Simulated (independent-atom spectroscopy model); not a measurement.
# Tb₅Si₃: ion backscattering

Material: Tb₅Si₃, density 7.599 g/cm³ (from a cell in the Crystallography Open Database). Simulated ion backscattering from a thin film (Rutherford cross sections with L'Ecuyer screening, mean atomic weights, no energy loss or resonances); ideal resolution, and atoms about as light as the ion give no peak.

Conditions: 2 MeV ⁴He ions, scattering angle 165°.

```
energy (keV)  assignment  relative intensity  kinematic factor  cross section (b/sr)
        1138          Si                 2.7            0.5688                 0.252
        1811          Tb               100.0            0.9057                  5.59
```

Question: How do the shares of the listed intensity compare with the atomic fractions?

Answer: Tb: 97.4 % of the intensity, 62.5 % of the atoms; Si: 2.6 % of the intensity, 37.5 % of the atoms. The Rutherford cross section grows roughly as Z².
